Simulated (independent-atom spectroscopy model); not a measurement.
Calculated: angle-resolved photoelectron peak ratio of a uniform film on a substrate, with effective attenuation lengths from TPP-2M inelastic mean free paths (nominal band gaps) corrected for elastic scattering by the single-scattering albedo, Dirac-Hartree-Slater cross sections, magic-angle geometry in the dipole approximation. Angles are from the surface normal. Film GaP (4.02 g/cm³) on Al₂O₃ (3.95 g/cm³), photon energy 5414.7 eV, peaks P 1s (film) and Al 1s (substrate).

Attenuation lengths: 5.38 nm for the film peak in the film, 6.22 nm for the substrate peak in the film and 6.94 nm in the substrate.

Task: The model is R = R∞·[1 − exp(−d/(L_f cos θ))]/exp(−d/(L_s cos θ)), with L_f and L_s the lengths of the film and substrate peaks in the film, and R∞ = 0.6782 the ratio of the two bulk signals. How thick is the film?

```tsv
emission angle (°)	film/substrate ratio
0	2.86
10	2.95
20	3.24
30	3.84
40	5.04
45	6.12
50	7.82
55	10.8
```

Result: d = 10 nm. At normal emission 1 − exp(−d/L_f) = 0.844 and exp(−d/L_s) = 0.200, which gives R ≈ 2.86.
